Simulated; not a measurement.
InSb (zinc blende), relaxed and computed with several functionals (plane waves, PAW).

```csv
functional,a (Å),ΔH_f (eV/atom),B₀ by P(V) fit (GPa)
PBE,6.635,-0.13,36.7
LDA,6.450,-0.09,46.4
r²SCAN,6.557,-0.25,43.4
```

All cells were relaxed under the symmetry of their starts (and spin orders); stability against distortions was not tested throughout. Scalar-relativistic: spin–orbit coupling is off unless named, which matters more the heavier the elements.

Potentials: the earlier of the program's two PAW sets. The files were generated under PBE; for other functionals the program regenerates the frozen cores, and for LDA and PBEsol the local potential too.

The program is a plane-wave DFT code.

Formation energies count from the lowest solids of the elements computed at the same level, not from gases.
